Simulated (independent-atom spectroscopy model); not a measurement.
Photoelectron survey of Al

Material: Al, density 2.7 g/cm³ (nominal value). Simulated survey. Each area is atoms × Dirac-Hartree-Slater cross section × dipole angular factor (unpolarised light) × TPP-2M mean free path, with flat transmission and tabulated elemental binding energies, so there are no chemical shifts. The TPP-2M gap parameter is set to 0, which shortens the paths if the solid is an insulator. At this photon energy non-dipole terms are ignored and TPP-2M is extrapolated. Listed are full shells bound by more than 14 eV, with kinetic energy above 150 eV and area above 1 % of the strongest (a doublet is listed only if both partners pass the cuts on binding and kinetic energy, and then whole if its stronger partner passes 1 %); Auger lines and the 2s levels of N, O and F are left out, and shallow levels are bands in real solids.

Input settings:

```yaml
task: "xps"
elements: ["Al"]
counts: [1]
density: 2.7   # g/cm^3
photon_energy: 9251.7   # eV
source_analyser_angle: 54.7   # deg
valence_electrons: 3
tpp_gap_parameter: 0.0   # eV
```

Conditions: photon energy 9251.7 eV, 54.7° between source and analyser.

| binding energy (eV) | assignment | relative intensity |
| --- | --- | --- |
| 117.8 | Al 2s | 7.3 |
| 1559.0 | Al 1s | 100.0 |
